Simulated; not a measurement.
# RaGa, relaxed from a CuAu-type start to space group Pm-3m (read at 0.02 Å)

Level of theory: DFT, r²SCAN, scalar-relativistic, no spin polarisation; plane waves to 600 eV with PAW datasets, Γ-centred 8×8×8 mesh, 0.05 eV Gaussian smearing. The datasets are the program's generated set soft_2.

```
Ra Ga
1.0
     4.19272    0.00000    0.00000
     0.00000    4.19272    0.00000
     0.00000    0.00000    4.18864
Ra Ga
1 1
Direct
  0.00000 0.00000 0.00000
  0.50000 0.50000 0.50000
```

This is a trial structure made by placing the elements on a prototype's sites, so it needn't be the stable form.

The cell above was scaled in volume, and shape and atoms were relaxed at each volume within its symmetry. Energies are counted from the cell above.

Cell and atoms are those of this level's equilibrium.

```csv
V (Å³/atom),ΔE (meV/atom),P (GPa)
35.34,4.4,1.06
36.08,1.0,0.50
36.82,0.0,0.00
37.55,1.2,-0.44
38.29,4.4,-0.84
39.39,12.2,-1.34
```

(1) What do the points give for the equilibrium volume, the bulk modulus and its pressure derivative (third-order Birch–Murnaghan)?

Answer:

(1) V0 = 36.76 Å³/atom, B0 = 24 GPa, B0′ = 5.2.

B0·V0 = 23.8 GPa × 36.76 Å³ = 5.47 eV/atom sets the scale: near the minimum ΔE ≈ ½ B0 V0 x², with x = V/V0 − 1, and a pressure of 0.24 GPa squeezes the volume by about 1 %. At the ends of the curve: x = −3.8 % predicts 4.1 meV/atom and the run gives 4.4; x = +7.2 % predicts 14.1 meV/atom and the run gives 12.2. Compression costs more and expansion less than the parabola says, since the crystal stiffens as it shrinks; B0′ measures that.

Spin–orbit coupling, which matters for such heavy elements, is left out. The run is a metal.

Wall-clock times with 2 atoms in the input, where recorded: r2SCAN fixed-volume relaxation (5 runs), 24 to 25 s each; r2SCAN single point, 33 s. They ran on 2 threads (processor not recorded). Each time covers all that its run computed. The program was a development build.
